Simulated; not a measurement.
Input:

Input:
```yaml
crystal:
  lattice:
    - [2.7589035703, 0.0, 0.0]
    - [-1.3794517851, 2.3892805785, 0.0]
    - [0.0, 0.0, 8.9091956539]
  atoms:
    - { symbol: Re, position: [0.0, 0.0, 0.0] }
    - { symbol: Re, position: [0.0, 0.0, 0.5] }
    - { symbol: Re, position: [0.3333333333, 0.6666666667, 0.25] }
    - { symbol: Re, position: [0.6666666667, 0.3333333333, 0.75] }
kpoints:
  mp_grid: { grid: [17, 17, 5] }
  band_path:
    path:
      - [[0.0, 0.0, 0.0], [0.5, 0.0, 0.0], [0.3333333333, 0.3333333333, 0.0], [0.0, 0.0, 0.0], [0.0, 0.0, 0.5], [0.5, 0.0, 0.5], [0.3333333333, 0.3333333333, 0.5], [0.0, 0.0, 0.5]]  # Γ-M-K-Γ-A-L-H-A
      - [[0.5, 0.0, 0.5], [0.5, 0.0, 0.0]]  # L-M
      - [[0.3333333333, 0.3333333333, 0.5], [0.3333333333, 0.3333333333, 0.0]]  # H-K
    npoints: 12
hamiltonian:
  xc: r2scan
  pseudopotentials: { paw: { folder: ./paw }, kind: paw }
scf:
  n_extra_bands: 8
  convergence: { dr2_threshold: 0.0000000001 }
  occupations: { method: gaussian, width: 0.1 }
checkpoint: { write: metal.run }
output:
  forces: true
  stress: true
  eigenvalues: true
  cutoff_correction: 700 eV
  dos:
    e_range: [-15.0, 12.0]
    de: 0.05
    nscf_kmesh: { grid: [26, 26, 7] }
    projected: { site_lists: { cell: [Re] } }
```

Output (shortened):

```
Pseudopotential: Re, paw, valence charge 15
Functional definition: r2SCAN
Crystal: 4 atoms, lattice volume = 58.728 Å³
Basis set: ecut = 500 eV, 1425 PW (Γ), exchange–correlation on 96×96×288 points (64 copies of the dense FFT grid, shifted against one another)
Bands: 38, of which v1, the nominal top of the filled ones, is band 30 counted from 1 (29 counted from 0)
Symmetry: 24 space group operations
Space group: P63/mmc (ITA 194), of the structure as read, at distance tolerance 3.9e-5 Å
k-points: 99 of 1445
iter 1 solved again at ethr=2.73e-3 eV; its pass at ethr=3.10e-3 eV (dr2=1.64e0 eV) is discarded
SCF iter   1: F=—  HF=-43527.837386 eV  |F-HF|=—  |Δ(HF+E_count)|=         —  Δρ=5.58e-2  dr2=1.64e0  dr2_τ=1.21e-1  ethr=2.73e-3  ⟨swp⟩=1.0  Hψ=17705  notcnv=0
preconditioner: auto → Kerker (q_TF=auto, 2.738 Å⁻¹)
SCF iter   2: F=—  HF=-43527.616325 eV  |F-HF|=—  |Δ(HF+E_count)|=   2.21e-1  Δρ=3.25e-2  dr2=5.21e-1  dr2_τ=3.50e-2  ethr=2.73e-3  ⟨swp⟩=3.0  Hψ=6860  notcnv=0
SCF iter   3: F=—  HF=-43527.536960 eV  |F-HF|=—  |Δ(HF+E_count)|=   7.94e-2  Δρ=4.26e-3  dr2=5.26e-3  dr2_τ=1.02e-3  ethr=8.68e-4  ⟨swp⟩=2.7  Hψ=7378  notcnv=0  defer=24
SCF iter   4: F=—  HF=-43527.540715 eV  |F-HF|=—  |Δ(HF+E_count)|=   3.76e-3  Δρ=1.21e-3  dr2=1.81e-3  dr2_τ=3.69e-4  ethr=8.77e-6  ⟨swp⟩=2.7  Hψ=6812  notcnv=0  defer=24
SCF iter   5: F=—  HF=-43527.540624 eV  |F-HF|=—  |Δ(HF+E_count)|=   9.14e-5  Δρ=4.06e-4  dr2=6.56e-5  dr2_τ=1.38e-5  ethr=3.02e-6  ⟨swp⟩=1.6  Hψ=4057  notcnv=0  defer=24
SCF iter   6: F=—  HF=-43527.540662 eV  |F-HF|=—  |Δ(HF+E_count)|=   3.83e-5  Δρ=9.03e-5  dr2=4.82e-6  dr2_τ=8.87e-7  ethr=1.09e-7  ⟨swp⟩=2.0  Hψ=6479  notcnv=0  defer=24
SCF iter   7: F=—  HF=-43527.540663 eV  |F-HF|=—  |Δ(HF+E_count)|=   1.46e-6  Δρ=2.27e-5  dr2=3.64e-7  dr2_τ=1.89e-8  ethr=8.04e-9  ⟨swp⟩=2.0  Hψ=5088  notcnv=0  defer=24
SCF iter   8: F=—  HF=-43527.540664 eV  |F-HF|=—  |Δ(HF+E_count)|=   1.81e-7  Δρ=3.87e-6  dr2=1.07e-8  dr2_τ=5.78e-10  ethr=6.07e-10  ⟨swp⟩=2.0  Hψ=5065  notcnv=0  defer=24
SCF iter  10: F=-43527.540664 eV  HF=-43527.540664 eV  |F-HF|=7.28e-12  |Δ(HF+E_count)|=  5.09e-11  Δρ=9.15e-8  dr2=7.29e-12  dr2_τ=7.62e-13  ethr=1.00e-12  ⟨swp⟩=5.4  Hψ=12276  notcnv=0
SCF 1 converged in 10 iterations: F = -43527.540664 eV  dr2 = 7.29e-12
NSCF: frozen V_eff on 111 k-points
NSCF: frozen V_eff on 280 k-points
SCF converged after 10 iterations
Free energy (F): -43527.540664 eV
Harris-Foulkes:  -43527.540664 eV  (|F-HF|=7.28e-12)
Internal energy: -43527.529979 eV  (E = F + TS)
E sigma→0 (E₀):  -43527.535321 eV
Entropy (-TS):   -0.010685 eV (-2.671 meV/atom)
Estimated correction to a cutoff of 700 eV: -0.003187 eV
Fermi energy:    24.009900 eV
--- Per-component energies (eV) ---
  E_band       = -342.960406
  E_kinetic    = 2094.132948
  E_local      = -3084.262213  (includes V_loc(G=0)·N_el)
  E_nonlocal   = 324.745826
  E_hartree    = 1079.372912
  E_xc         = -1348.424536
  E_vxc        = -1284.389200  (∫ρ·V_xc dr)
  E_paw        = -34948.292543  (= ΣΔE_a)
  E_vpaw       = -619.022490  (= ΣTr[D̂ρ^β])
  E_aug_tail   = 0.000067  (compensation charges beyond the density's cutoff)
  E_vtau       = 67.088787  (kinetic-family band-sum trace: ∫τ·v_τ [+ j·A + Jᵃ·Aᵃ] dr)
  E_ewald      = -7642.918286
  E_core_change = -1.884154  (= ΣΔE_core)
  E_smearing   = -0.010685  (= −TS)
  E_closure    = 0.000000  (closes the sum)
  Σ components = -43527.540664   (vs F -43527.540664, Δ=0.00e0)
  [band-id]    e_kinetic+e_local+e_nonlocal+2·e_hartree+e_vxc+e_vpaw+e_augmentation_tail+e_vtau = -342.960451   (vs E_band -342.960406, Δ=-4.50e-5)
--- Forces (eV/Å), atoms counted from 1 ---
  atom   1  Re     0.00000000     0.00000000     0.00000000
  atom   2  Re     0.00000000     0.00000000     0.00000000
  atom   3  Re     0.00000000     0.00000000     0.00000000
  atom   4  Re     0.00000000     0.00000000     0.00000000
  max |Σ_I F_I| component: 2.78e-17 eV/Å
--- Stress (GPa, compression-positive) ---
       -0.001045       0.000000       0.000000
        0.000000      -0.001045       0.000000
        0.000000       0.000000       0.002782
  P = ⅓ Tr σ = 0.0002 GPa (0.002 kbar)
--- Band table (eV; the first three rows and the last of 99) ---
  k-point 0: bands = ["-57.8733", "-57.8243", "-57.7754", "-57.7257", "-19.7698", "-19.1688", "-19.0658", "-18.6221", "-18.6221", "-18.5302", "-18.5302", "-18.5279", "-18.5279", "-18.4345", "-18.4345", "-18.4175", "13.5367", "15.9867", "16.0516", "16.9674", …
  k-point 1: bands = ["-57.8702", "-57.8324", "-57.7672", "-57.7289", "-19.7390", "-19.3293", "-18.9009", "-18.6176", "-18.6176", "-18.5580", "-18.5580", "-18.5000", "-18.5000", "-18.4528", "-18.4392", "-18.4392", "13.6636", "15.3080", "16.5742", "16.9732", …
  k-point 2: bands = ["-57.8611", "-57.8474", "-57.7520", "-57.7382", "-19.6493", "-19.5082", "-18.7102", "-18.6044", "-18.6044", "-18.5839", "-18.5839", "-18.5545", "-18.4737", "-18.4737", "-18.4527", "-18.4527", "14.0324", "14.6050", "16.8717", "16.9667", …
  k-point 98: bands = ["-57.7305", "-57.7304", "-57.6806", "-57.6804", "-19.4700", "-19.4639", "-19.4074", "-19.3501", "-19.2307", "-19.2070", "-19.1457", "-19.1010", "-18.8108", "-18.7934", "-18.7499", "-18.6910", "18.6846", "18.6942", "19.2609", "19.3485", …
```

Cost: very roughly 80 core-seconds on shared cores.

Space group P6_3/mmc (dhcp (α-La type)). The workflow started from a Materials Project entry (that database holds measured and hypothetical structures alike). Its sites differ from those of the usual phase in this space group: another stacking or structure type. The cell was relaxed with r²SCAN under the symmetry of its start; whether a distortion lowers the energy is not shown. No spin polarisation was allowed. Spin–orbit coupling is left out wherever it is not named.

Potentials: the earlier of the program's two PAW sets. The files were generated under PBE; for other functionals the program regenerates the frozen cores, and for LDA and PBEsol the local potential too.

The program is a plane-wave DFT code.
